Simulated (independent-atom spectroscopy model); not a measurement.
Simulated microprobe data: single-scattering Monte Carlo (8000 tracks, Dirac elastic cross sections, Joy-Luo stopping), k-ratios against notional pure-element standards, absorption on the way out, no fluorescence or Coster-Kronig feeding. H to Be give no line.

**Question.** At 25 keV and take-off angle 52.5° a compound of density 3.292 g/cm³ gives the k-ratios Rb Lα 0.291, Mn Kα 0.336, S Kα 0.184. It holds only these elements. What is its simplest formula?

**Answer.** The composition follows by iterating the matrix correction: Rb₂Mn₃S₄, with mass fractions Rb 36.8 %, Mn 35.5 %, S 27.6 %. The matrix corrections, mass fraction over k-ratio, are Rb 1.27, Mn 1.06, S 1.50; the escaping fractions of the generated X-rays are Rb 0.55, Mn 0.92, S 0.53.

Run: 1.0 s of CPU time on 1 thread of Intel(R) Xeon(R) Processor @ 2.60GHz (shared host), peak memory 0.87 GiB. The time includes the standards where they had not yet been cached.
